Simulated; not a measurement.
TiNi$_{3}$ in space group P6_3/mmc (No. 194; Ni on 6h, Ti on 2c) at seven volumes, PBEsol (plane waves, PAW), shape and atoms relaxed at each. One row is withheld.

```csv
V (Å³/atom),P (GPa)
10.258,25.14
10.596,15.33
10.934,7.03
11.272,0.00
11.610,?
11.949,-11.01
12.287,-15.28
```

Question: Fit the shown pressures and predict the withheld one.

Answer: Third-order Birch–Murnaghan: P = (3/2)B₀(x^(7/2) − x^(5/2))[1 + (3/4)(B′ − 4)(x − 1)] with x = (V₀/V)^(2/3). Least squares on the six rows gives V₀ = 11.272 Å³/atom, B₀ = 215.3 GPa, B′ = 4.52. At V = 11.610, x = 0.9805 and P = -5.95 GPa. The run itself gave -5.96 GPa.

The start of the workflow was typed in or built on a structure type; with Ni on 6h and Ti on 2c it is the Ni₃Sn type, a hypothetical form of this compound. The known phase of TiNi₃ has the same space group but a longer stacking sequence of its layers (the Ni₃Ti type). The PBEsol relaxation kept the symmetry of its start; its stability against distortions is not shown here. The workflow began spin-polarised and lost its moments.

Potentials: the earlier of the program's two PAW sets. The files were generated under PBE; for other functionals the program regenerates the frozen cores, and for LDA and PBEsol the local potential too.
